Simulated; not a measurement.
AgBr:
```yaml
crystal:
  lattice:
    - [0.00000, 2.89240, 2.89240]
    - [2.89240, 0.00000, 2.89240]
    - [2.89240, 2.89240, 0.00000]
  atoms:
    - { symbol: Ag, position: [0.50000, 0.50000, 0.50000] }
    - { symbol: Br, position: [0.00000, 0.00000, 0.00000] }
```

Relaxed with r²SCAN. Special points in fractions of this cell's reciprocal vectors: Γ (0.000, 0.000, 0.000); X (0.500, 0.000, 0.500); U (0.625, 0.250, 0.625); K (0.375, 0.375, 0.750); L (0.500, 0.500, 0.500); W (0.500, 0.250, 0.750).

Q: List the band energies nearest the valence-band maximum at these points for the unnamed program at the r²SCAN with spin–orbit coupling level (PAW).

A: In eV from the valence-band maximum; about four levels below and three above (degenerate sets whole), none deeper than 8.9 eV; points with the same levels are listed once.

| k | below | above |
|---|---|---|
| Γ | -1.82 -1.82 -1.82 -1.82 | 1.21 1.21 10.34 10.34 10.34 10.34 |
| X | -2.23 -2.23 -2.11 -2.11 | 2.16 2.16 7.39 7.39 |
| U | -1.91 -1.91 -1.21 -1.21 | 3.47 3.47 7.24 7.24 |
| L | -0.13 -0.13 0.00 0.00 | 4.25 4.25 7.05 7.05 |
| W | -2.11 -2.11 -1.45 -1.45 | 4.21 4.21 7.78 7.78 |

Space group Fm-3m (rock salt). The cell was relaxed with r²SCAN under the symmetry of its start; phonons on a q-mesh show no instability. The run is not spin-polarised.

Potentials: the later of the program's two PAW sets.
